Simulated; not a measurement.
Input:

Input:
```yaml
crystal:
  lattice:
    - [3.7504194589, 0.0, 0.0]
    - [-1.8752097294, 3.2479585262, 0.0]
    - [0.0, 0.0, 6.6120281912]
  atoms:
    - { symbol: Pt, position: [0.0, 0.0, 0.0] }
    - { symbol: Se, position: [0.6666666667, 0.3333333333, 0.8023278768] }
    - { symbol: Se, position: [0.3333333333, 0.6666666667, 0.1976721232] }
kpoints:
  mp_grid: { grid: [9, 9, 4] }
basis: { xc_grid: 2 }
hamiltonian:
  xc: pbe
  pseudopotentials: { paw: { folder: ./paw }, kind: paw }
scf:
  occupations: { method: gaussian, width: 0.01 }
relax:
  f_tol: 0.01
  max_steps: 60
  cell: { stress_tol: 0.008 }
output: { eigenvalues: true }
```

Output (shortened):

```
Pseudopotential: Pt, paw, valence charge 18
Pseudopotential: Se, paw, valence charge 16
Functional definition: PBE
Crystal: 3 atoms, lattice volume = 80.542 Å³
Basis set: ecut = 420 eV, 1583 PW (Γ), exchange–correlation on 54×54×90 points (8 copies of the dense FFT grid, shifted against one another)
Bands: 30, of which v1, the nominal top of the filled ones, is band 25 counted from 1 (24 counted from 0)
Symmetry: 12 space group operations
Space group: P-3m1 (ITA 164), of the structure as read, at distance tolerance 4.3e-5 Å
k-points: 43 of 324
SCF 1 converged in 9 iterations: F = -23464.081144 eV  dr2 = 4.44e-8
relax step   1: F+E_penalty+E_count = -23464.08114410 eV  Δ(F+E_penalty+E_count) = +0.000e0 eV  max|allowed force component| = 3.346e-3 eV/Å  Δτ_max = 0.0000 Å  P = +0.011 GPa  Ω = 80.542 Å³  (9 SCF iters, dr2 threshold 1.00e-7 eV, accepted)
Crystal: 3 atoms, lattice volume = 80.496 Å³
SCF 2 converged in 7 iterations: F = -23464.081162 eV  dr2 = 8.32e-11
relax step   2: F+E_penalty+E_count = -23464.08116223 eV  Δ(F+E_penalty+E_count) = -1.813e-5 eV  max|allowed force component| = 3.136e-3 eV/Å  Δτ_max = 0.0014 Å  P = -0.023 GPa  Ω = 80.496 Å³  energy of the carried Pulay correction = +7.973e-6 eV  (7 SCF …
Crystal: 3 atoms, lattice volume = 80.349 Å³
SCF 3 converged in 7 iterations: F = -23464.081211 eV  dr2 = 1.68e-9
relax step   3: F+E_penalty+E_count = -23464.08121144 eV  Δ(F+E_penalty+E_count) = -4.921e-5 eV  max|allowed force component| = 6.286e-3 eV/Å  Δτ_max = 0.0028 Å  P = -0.051 GPa  Ω = 80.349 Å³  energy of the carried Pulay correction = +3.350e-5 eV  (7 SCF …
Crystal: 3 atoms, lattice volume = 79.532 Å³
Basis set: ecut = 420 eV, 1581 PW (Γ), exchange–correlation on 54×54×90 points (8 copies of the dense FFT grid, shifted against one another)
SCF 4 converged in 8 iterations: F = -23464.081437 eV  dr2 = 1.04e-9
relax step   4: F+E_penalty+E_count = -23464.08143739 eV  Δ(F+E_penalty+E_count) = -2.260e-4 eV  max|allowed force component| = 1.242e-2 eV/Å  Δτ_max = 0.0141 Å  P = -0.084 GPa  Ω = 79.532 Å³  energy of the carried Pulay correction = +1.785e-4 eV  (8 SCF …
Crystal: 3 atoms, lattice volume = 78.923 Å³
SCF 5 converged in 7 iterations: F = -23464.081578 eV  dr2 = 4.40e-9
relax step   5: F+E_penalty+E_count = -23464.08157802 eV  Δ(F+E_penalty+E_count) = -1.406e-4 eV  max|allowed force component| = 5.714e-3 eV/Å  Δτ_max = 0.0096 Å  P = -0.044 GPa  Ω = 78.923 Å³  energy of the carried Pulay correction = +2.881e-4 eV  (7 SCF …
Crystal: 3 atoms, lattice volume = 78.922 Å³
SCF 6 converged in 4 iterations: F = -23464.081584 eV  dr2 = 2.49e-9
relax step   6: F+E_penalty+E_count = -23464.08158387 eV  Δ(F+E_penalty+E_count) = -5.850e-6 eV  max|allowed force component| = 2.480e-3 eV/Å  Δτ_max = 0.0004 Å  P = -0.015 GPa  Ω = 78.922 Å³  energy of the carried Pulay correction = +2.889e-4 eV  (4 SCF …
Crystal: 3 atoms, lattice volume = 78.925 Å³
SCF 7 converged in 5 iterations: F = -23464.081584 eV  dr2 = 1.76e-10
relax step   7: F+E_penalty+E_count = -23464.08158421 eV  Δ(F+E_penalty+E_count) = -3.388e-7 eV  max|allowed force component| = 1.178e-4 eV/Å  Δτ_max = 0.0003 Å  P = +0.001 GPa  Ω = 78.925 Å³  energy of the carried Pulay correction = +2.884e-4 eV  (5 SCF …
Crystal: 3 atoms, lattice volume = 78.962 Å³
SCF 8 converged in 9 iterations: F = -23464.081578 eV  dr2 = 6.23e-14
relax step   8: F+E_penalty+E_count = -23464.08157766 eV  Δ(F+E_penalty+E_count) = +6.547e-6 eV  max|allowed force component| = 4.781e-5 eV/Å  Δτ_max = 0.0006 Å  P = +0.000 GPa  Ω = 78.962 Å³  energy of the carried Pulay correction = +2.818e-4 eV  (9 SCF iters, accepted)
Crystal: 3 atoms, lattice volume = 78.962 Å³
SCF 9 converged in 7 iterations: F = -23464.081291 eV  dr2 = 7.11e-14
relax step   9: F+E_penalty+E_count = -23464.08129112 eV  Δ(F+E_penalty+E_count) = +2.865e-4 eV  max|allowed force component| = 1.101e-4 eV/Å  Δτ_max = 0.0000 Å  P = +0.001 GPa  Ω = 78.962 Å³  stress off target by 1.60e-3 GPa  SCF on the basis re-selected at …
SCF converged after 7 iterations
Free energy (F): -23464.081291 eV
Harris-Foulkes:  -23464.081291 eV  (|F-HF|=3.64e-12)
Internal energy: -23464.081291 eV  (E = F + TS)
E sigma→0 (E₀):  -23464.081291 eV
Fermi energy:    8.536600 eV
--- Per-component energies (eV) ---
  E_band       = -1171.451404
  E_kinetic    = 815.469511
  E_local      = -9634.182736  (includes V_loc(G=0)·N_el)
  E_nonlocal   = -504.434914
  E_hartree    = 4648.930412
  E_xc         = -401.738387
  E_vxc        = -451.054640  (∫ρ·V_xc dr)
  E_paw        = -13744.492418  (= ΣΔE_a)
  E_vpaw       = -695.109825  (= ΣTr[D̂ρ^β])
  E_aug_tail   = 0.000364  (compensation charges beyond the density's cutoff)
  E_ewald      = -4643.633124
  E_smearing   =  0.000000  (= −TS)
  E_closure    = 0.000000  (closes the sum)
  Σ components = -23464.081291   (vs F -23464.081291, Δ=0.00e0)
--- Forces (eV/Å), atoms counted from 1 ---
  atom   1  Pt     0.00000000     0.00000000     0.00000000
  atom   2  Se     0.00000000     0.00000000    -0.00011011
  atom   3  Se     0.00000000     0.00000000     0.00011011
  max |Σ_I F_I| component: 1.16e-18 eV/Å
--- Stress (GPa, compression-positive) ---
        0.001596       0.000000       0.000000
        0.000000       0.001596       0.000000
        0.000000       0.000000       0.000963
  P = ⅓ Tr σ = 0.0014 GPa (0.014 kbar)
--- Band table (eV; the first three rows and the last of 43) ---
  k-point 0: bands = ["-90.6654", "-44.8196", "-44.8196", "-44.7426", "-39.5498", "-39.5498", "-39.5483", "-39.5483", "-39.5166", "-39.5166", "-39.5139", "-39.5139", "-39.5028", "-39.5024", "-6.1457", "-4.3060", "2.6413", "2.7787", "2.7787", "5.0185", …
  k-point 1: bands = ["-90.6654", "-44.8196", "-44.8196", "-44.7426", "-39.5498", "-39.5498", "-39.5483", "-39.5483", "-39.5166", "-39.5166", "-39.5139", "-39.5139", "-39.5027", "-39.5024", "-6.1235", "-4.3545", "2.7799", "2.7799", "2.8060", "5.0179", …
  k-point 2: bands = ["-90.6654", "-44.8196", "-44.8196", "-44.7426", "-39.5498", "-39.5498", "-39.5483", "-39.5483", "-39.5166", "-39.5166", "-39.5139", "-39.5139", "-39.5027", "-39.5024", "-6.1004", "-4.4034", "2.7812", "2.7812", "2.9877", "5.0172", …
  k-point 42: bands = ["-90.6652", "-44.8259", "-44.8259", "-44.7420", "-39.5495", "-39.5491", "-39.5491", "-39.5481", "-39.5169", "-39.5150", "-39.5150", "-39.5142", "-39.5023", "-39.5023", "-4.5181", "-4.5181", "2.6357", "3.0099", "3.0099", "4.4340", …
--- Relaxed structure (8 steps of the walk, 8 accepted, 1 SCFs on fresh bases) ---
  F+E_penalty+E_count = -23464.08129112 eV   max|allowed force component| = 1.101e-4 eV/Å   (the final SCF, on the basis selected at the relaxed cell)
  cell:  # Å, volume = 78.9617 Å³
    - [3.7517282360030926, -2.887760843936483e-11, 0.0]
    - [-1.8758641179765376, 3.2490919604884967, 0.0]
    - [0.0, 0.0, 6.477737841841066]
  atoms:
    - { symbol: Pt, position: [0.0, 0.0, 0.0] }
    - { symbol: Se, position: [0.6666666666666666, 0.33333333333333337, 0.7983059886438052] }
    - { symbol: Se, position: [0.33333333333333337, 0.6666666666666669, 0.2016940113561949] }
```

Cost: about 60 core-seconds (a rough figure) on shared cores.

The PBE relaxation kept the symmetry of its start. The run is not spin-polarised. A crystal of weakly bound layers computed without a dispersion correction: the cell and the soft elastic constants depend strongly on that. Spin–orbit coupling is left out wherever it is not named.

Potentials: the earlier of the program's two PAW sets.

The program is a plane-wave DFT code.
